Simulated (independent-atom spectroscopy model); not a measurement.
Tb₁₂FeCoBi₄: electron backscattering and penetration

Material: Tb₁₂FeCoBi₄, density 9.286 g/cm³ (from a DFT-relaxed cell). Monte Carlo simulation with 6000 electron tracks, free-atom Dirac elastic cross sections and the Joy-Luo stopping power; no straggling, secondaries or channelling.

Beam tilt 45° from the normal.

```csv
beam (keV),backscatter coefficient,mean exit energy / beam energy,depth holding 99 % of tracks (nm),median deposition depth (nm),radius holding 90 % of exits (nm)
15,0.54,0.79,640,170,350
25,0.55,0.80,1500,380,780
30,0.54,0.81,1900,540,1000
```

Run: 2.1 s of CPU time on 1 thread of Intel(R) Xeon(R) Processor @ 2.60GHz (shared host), peak memory 0.87 GiB.
